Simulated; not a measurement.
According to PBE in a plane-wave PAW code, CoGe in the monoclinic phase (C2/m; Pearson symbol mS16) relaxes to a = 11.739 Å, b = 3.756 Å, c = 4.927 Å, β = 99.4°. Its formation energy from the elements is -0.20 eV/atom, with no fitted shifts.

Electronic character: metallic (no gap).

The first step of the workflow began from a Materials Project structure, measured or hypothetical; the Crystallography Open Database copy checked does not list it. Whether it is the stable phase at ambient conditions was not checked. The PBE relaxation kept the symmetry of its start; whether a distortion lowers the energy is not shown. The run is not spin-polarised. The references are the lowest solids computed at this level, not always the standard phases. Spin–orbit coupling is left out wherever it is not named.

Potentials: the earlier of the program's two PAW sets.
